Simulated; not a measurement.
A starting guess for WS2:

```
CELL_PARAMETERS angstrom
      6.43544     1.61500     0.00000
     -6.43544     1.61500     0.00000
     -2.21819     0.00000     5.26154
ATOMIC_POSITIONS crystal
  S  0.13920 0.86080 0.47697
  S  0.59253 0.40747 0.94303
  S  0.40747 0.59253 0.05697
  S  0.86080 0.13920 0.52303
  W  0.75819 0.24181 0.82936
  W  0.24181 0.75819 0.17064
```
Starting moments (μB, in the order of the atoms S S S S W W): 0.0 0.0 0.0 0.0 2.0 2.0.

**Question.** What pressure and largest force component does plane-wave PAW PBE+D3(BJ) find here?

**Answer.** -4.8 GPa and 3.30 eV/Å.

**Question.** Cell and atoms are relaxed under the start's symmetry. What changes?

**Answer.** The volume shrinks by 3.7 % and the energy changes by -156 meV/atom; space group C2/m. Structure at the end of this first relaxation, on a coarse k-mesh:
```
CELL_PARAMETERS angstrom
      6.55969     1.60231    -0.29134
     -6.55969     1.60231     0.29134
     -2.49921     0.00000     5.12073
ATOMIC_POSITIONS crystal
  S  0.13665 0.86335 0.45664
  S  0.60071 0.39929 0.91908
  S  0.39929 0.60071 0.08092
  S  0.86335 0.13665 0.54336
  W  0.75647 0.24353 0.80793
  W  0.24353 0.75647 0.19207
```

The start of the workflow was typed in or built on a structure type; neither database checked (COD, Materials Project) lists it. It is not the phase usual at ambient conditions (space group No. 194). Symmetry was held in the PBE+D3(BJ) relaxation; whether a distortion lowers the energy is not shown. The workflow began spin-polarised and lost its moments. Spin–orbit coupling is left out wherever it is not named.

Potentials: the earlier of the program's two PAW sets.
